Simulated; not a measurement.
CoPtAu:
```xyz
3
Lattice="2.7489 0.0000 0.0000 -1.3744 2.3806 0.0000 0.0000 0.0000 6.6130" Properties=species:S:1:pos:R:3 pbc="T T T"
Co     0.0000     0.0000     0.0461
Pt     0.0000     1.5870     2.0596
Au     1.3744     0.7935     4.5073
```
The run is spin-polarised; directions of the spins, atom by atom: ↑ 0 0.

Relaxed with PBEsol. Special points in fractions of this cell's reciprocal vectors: Γ (0.000, 0.000, 0.000); M (0.500, 0.000, 0.000); K (0.333, 0.333, 0.000); A (0.000, 0.000, 0.500); L (0.500, 0.000, 0.500); H (0.333, 0.333, 0.500).

Question: List the band energies nearest the Fermi level at these points for the unnamed program at the PBEsol level (PAW).

Answer: In eV from the Fermi level; about four levels below and three above (degenerate sets whole), none deeper than 8.9 eV; points with the same levels are listed once.

```
k                            below             above
---  -----------------------------  ----------------
Γ ↑        -1.82 -1.82 -1.00 -1.00  8.83 10.16 15.15
M ↑        -1.62 -1.27 -0.87 -0.80    0.14 0.94 1.38
K ↑        -1.98 -1.62 -1.35 -1.12    2.93 3.44 4.41
A ↑  -1.89 -1.89 -0.76 -0.76 -0.57  4.93 13.89 14.75
L ↑        -1.34 -1.23 -1.09 -0.88    0.13 1.46 2.47
H ↑        -1.88 -1.33 -1.22 -0.78    3.75 3.93 4.78
Γ ↓  -1.51 -1.51 -1.11 -0.35 -0.35    0.36 0.36 8.94
M ↓        -2.35 -2.08 -1.60 -1.40    0.22 0.22 0.53
K ↓        -0.79 -0.65 -0.17 -0.03    0.31 3.25 3.76
A ↓        -1.48 -0.50 -0.35 -0.35    0.53 0.53 5.29
L ↓        -1.93 -1.59 -0.94 -0.86    0.04 0.11 0.36
H ↓        -3.00 -0.75 -0.65 -0.18    0.21 0.46 4.25
```

Space group P3m1. The start of the workflow was typed in or built on a structure type; neither database checked (COD, Materials Project) lists it. Whether it is the stable phase at ambient conditions was not checked. The PBEsol relaxation kept the symmetry of its start; its stability against distortions is not shown here. The final state is ferromagnetic, the only order run, not a proven ground state. Scalar-relativistic: spin–orbit coupling is off unless named, which matters more the heavier the elements.

Potentials: the earlier of the program's two PAW sets. The files were generated under PBE; for other functionals the program regenerates the frozen cores, and for LDA and PBEsol the local potential too.
